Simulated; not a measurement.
Data:

CaGaSi:
```cif
data_CaGaSi
_chemical_formula_sum 'Ca1 Ga1 Si1'
_space_group_name_H-M_alt 'P 1'
_space_group_IT_number 1
_cell_length_a 4.14977
_cell_length_b 4.14977
_cell_length_c 4.36403
_cell_angle_alpha 90.000
_cell_angle_beta 90.000
_cell_angle_gamma 120.000
loop_
_space_group_symop_operation_xyz
  'x, y, z'
loop_
_atom_site_label
_atom_site_type_symbol
_atom_site_fract_x
_atom_site_fract_y
_atom_site_fract_z
_atom_site_occupancy
Ca1 Ca 0.66667 0.33333 0.00000 1
Ga1 Ga 0.00000 0.00000 0.50000 1
Si1 Si 0.33333 0.66667 0.50000 1
```

This is the PBE-relaxed structure.

Question: All from PBE in a plane-wave PAW code, unless another level is named. Give the electronic character.

Answer: metallic (no gap).

Question: Predict the density of states at the Fermi level.

Answer: 0.31 states/eV per atom (mean over ±0.08 eV).

Question: What about the formation energy from the elements (no fitted shifts)?

Answer: -0.45 eV/atom.

Question: Predict the gap with spin–orbit coupling.

Answer: none (metallic).

Space group P-6m2. The workflow started from a Materials Project entry (that database holds measured and hypothetical structures alike); the Crystallography Open Database copy checked does not list it. With Ga and Si taken as one species the cell has the higher symmetry P6/mmm, so it may be an ordered model of a mixed-site phase. Whether it is the stable phase at ambient conditions was not checked. The PBE relaxation kept the symmetry of its start; of distortions, only those at the zone centre were tested, and some modes there are weakly imaginary. The references are the lowest solids computed at this level, not always the standard phases. Spin–orbit coupling is left out wherever it is not named.

Potentials: the later of the program's two PAW sets.
